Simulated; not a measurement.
Rb₃YF₆:
```
Rb3YF6
1.0
    0.00000     4.78279     4.78279
    4.78279     0.00000     4.78279
    4.78279     4.78279     0.00000
Rb Y F
3 1 6
Direct
  0.75000   0.75000   0.75000
  0.25000   0.25000   0.25000
  0.50000   0.50000   0.50000
  0.00000   0.00000   0.00000
  0.77446   0.22554   0.22554
  0.22554   0.77446   0.77446
  0.22554   0.77446   0.22554
  0.77446   0.22554   0.77446
  0.22554   0.22554   0.77446
  0.77446   0.77446   0.22554
```

Relaxed with r²SCAN.

**Question.** Give charges and volumes of the independent atoms from Bader basins, r²SCAN (plane waves, PAW).

**Answer.** 

```
atom  Bader charge (e)  Bader volume (Å³)
----  ----------------  -----------------
Rb1              +0.93               31.2
Rb3              +0.89               23.9
Y4               +2.35               12.1
F5               -0.85               19.7
```

Space group Fm-3m. The workflow started from a Materials Project entry (that database holds measured and hypothetical structures alike); the Crystallography Open Database copy checked does not list it. COD files the formula under space group No. 139, so this cell is another polymorph or a model. Whether it is the stable phase at ambient conditions was not checked. The r²SCAN relaxation kept the symmetry of its start; whether a distortion lowers the energy is not shown. No spin polarisation was allowed.

Potentials: the later of the program's two PAW sets.
